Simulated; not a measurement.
# Molecular dynamics of fluorite-structured RaF2

Method: PBEsol, scalar-relativistic; no spin polarisation; PAW, 600 eV, Γ-centred 4×4×4 mesh, 0.05 eV Gaussian smearing. The datasets are the program's generated set soft_2.

The start was a prototype's sites filled with these elements; the Crystallography Open Database holds the compound in this structure.

A 2×2×1 supercell of the relaxed crystal (12 atoms) starts from its ideal positions with Maxwell–Boltzmann velocities for 900 K; NVT with a Nosé–Hoover thermostat, time step 3.0 fs.

```yaml
crystal:
  lattice:
    - [0.0, 6.3291772116, 6.3291772116]
    - [6.3291772116, 0.0, 6.3291772116]
    - [3.1645886058, 3.1645886058, 0.0]
  atoms:
    - { symbol: Ra, position: [0.0, 0.0, 0.0] }
    - { symbol: F, position: [0.125, 0.125, 0.25] }
    - { symbol: F, position: [0.375, 0.375, 0.75] }
    - { symbol: Ra, position: [0.0, 0.5, 0.0] }
    - { symbol: F, position: [0.125, 0.625, 0.25] }
    - { symbol: F, position: [0.375, 0.875, 0.75] }
    - { symbol: Ra, position: [0.5, 0.0, 0.0] }
    - { symbol: F, position: [0.625, 0.125, 0.25] }
    - { symbol: F, position: [0.875, 0.375, 0.75] }
    - { symbol: Ra, position: [0.5, 0.5, 0.0] }
    - { symbol: F, position: [0.625, 0.625, 0.25] }
    - { symbol: F, position: [0.875, 0.875, 0.75] }
basis:
  ecutwfc: 600
  ecutrho_ratio: 5
kpoints:
  mp_grid: { grid: [4, 4, 4] }
hamiltonian:
  xc: pbesol
scf:
  occupations: { method: gaussian, width: 0.05 }
output:
  forces: true
  stress: true
  eigenvalues: true
md:
  timestep: 3.0
  n_steps: 30
  ensemble: nvt_nose_hoover
  temperature: 900
  initial_velocities: maxwell_boltzmann
  seed: 183643
  masses: [{ species: Ra, mass: 226.0 }]
```

Launched as:
```sh
dft run input.yaml --threads 8 --pin off --max-ram 12288MiB --backend cpu --events-out ev --progress --plain --runs-dir out
```

How do temperature, potential energy and pressure develop over the first steps?

Kinetic energy flows into the lattice: the temperature goes from 900 K to a minimum of 238 K at 36 fs and stands at 694 K after 90 fs, with the potential energy 47 meV/atom over the start. Starting from the bottom of their wells, the modes swing together and trade kinetic for potential energy, and the thermostat adds or takes energy besides: kinetic plus potential energy has changed by 23 meV/atom at the last step. The run is far too short for thermal averages. The temperature counts 3N − 3 degrees of freedom, and the pressure holds the kinetic part.

| t (fs) | T (K) | E_pot − E_pot(0) (meV/atom) | P (GPa) | rms shift (Å) | drift of the conserved energy (meV/atom) |
| --- | --- | --- | --- | --- | --- |
| 0.0 | 900 | 0.0 | 0.62 | 0.000 | 0.00 |
| 3.0 | 890 | 1.2 | 0.64 | 0.027 | -0.01 |
| 6.0 | 860 | 4.7 | 0.71 | 0.054 | 0.00 |
| 9.0 | 812 | 10.5 | 0.82 | 0.081 | 0.01 |
| 12.0 | 746 | 18.3 | 0.97 | 0.106 | 0.03 |
| 15.0 | 666 | 27.9 | 1.15 | 0.129 | 0.06 |
| 18.0 | 577 | 38.5 | 1.35 | 0.151 | 0.11 |
| 21.0 | 486 | 49.5 | 1.56 | 0.170 | 0.16 |
| 24.0 | 400 | 59.8 | 1.76 | 0.187 | 0.22 |
| 27.0 | 328 | 68.7 | 1.93 | 0.201 | 0.27 |
| 30.0 | 274 | 75.2 | 2.06 | 0.211 | 0.30 |
| 33.0 | 244 | 79.0 | 2.15 | 0.219 | 0.30 |
| 36.0 | 238 | 79.8 | 2.18 | 0.223 | 0.28 |
| 39.0 | 254 | 78.1 | 2.17 | 0.225 | 0.25 |
| 42.0 | 288 | 74.5 | 2.12 | 0.224 | 0.20 |
| 45.0 | 333 | 69.5 | 2.04 | 0.221 | 0.16 |
| 48.0 | 384 | 63.9 | 1.94 | 0.215 | 0.13 |
| 51.0 | 438 | 58.3 | 1.84 | 0.209 | 0.11 |
| 54.0 | 490 | 52.9 | 1.73 | 0.202 | 0.11 |
| 57.0 | 540 | 47.9 | 1.63 | 0.194 | 0.11 |
| 60.0 | 587 | 43.6 | 1.53 | 0.186 | 0.11 |
| 63.0 | 629 | 39.8 | 1.43 | 0.179 | 0.11 |
| 66.0 | 666 | 36.8 | 1.35 | 0.174 | 0.10 |
| 69.0 | 697 | 34.7 | 1.28 | 0.170 | 0.10 |
| 72.0 | 721 | 33.5 | 1.22 | 0.168 | 0.10 |
| 75.0 | 737 | 33.2 | 1.17 | 0.170 | 0.10 |
| 78.0 | 744 | 34.1 | 1.14 | 0.174 | 0.11 |
| 81.0 | 744 | 35.9 | 1.13 | 0.181 | 0.12 |
| 84.0 | 735 | 38.8 | 1.13 | 0.190 | 0.12 |
| 87.0 | 718 | 42.5 | 1.15 | 0.201 | 0.13 |
| 90.0 | 694 | 47.0 | 1.17 | 0.214 | 0.14 |

Positions (Å) and forces (eV/Å) at t = 87.0 fs:

```xyz
12
Lattice="0.000 6.329 6.329 6.329 0.000 6.329 3.165 3.165 0.000" Properties=species:S:1:pos:R:3:forces:R:3 pbc="T T T"
Ra    0.075   -0.051   -0.037   -0.203   -0.042    0.401
F     1.584    1.438    1.683   -0.084    0.096   -0.194
F     4.776    4.821    4.825    0.012   -0.174   -0.152
Ra    3.043   -0.176    3.312    0.155    0.455   -0.494
F     4.712    1.454    4.804   -0.169   -0.018    0.087
F     7.781    4.918    7.944    0.650    0.102   -0.552
Ra    0.102    3.330    3.040   -0.063   -0.849    0.527
F     1.597    4.949    4.539    0.054   -0.222    0.502
F     4.486    7.723    7.942    0.471    0.169    0.024
Ra    3.119    3.230    6.335    0.125    0.169   -0.135
F     4.942    4.774    7.886   -0.827    0.121   -0.024
F     7.974    7.847   11.119   -0.120    0.194    0.010
```

Cost: 12 min on 8 threads of Arm Neoverse V1, on a shared host, peak memory 3.1 GiB.

 Spin–orbit coupling, which matters for such heavy elements, is left out.
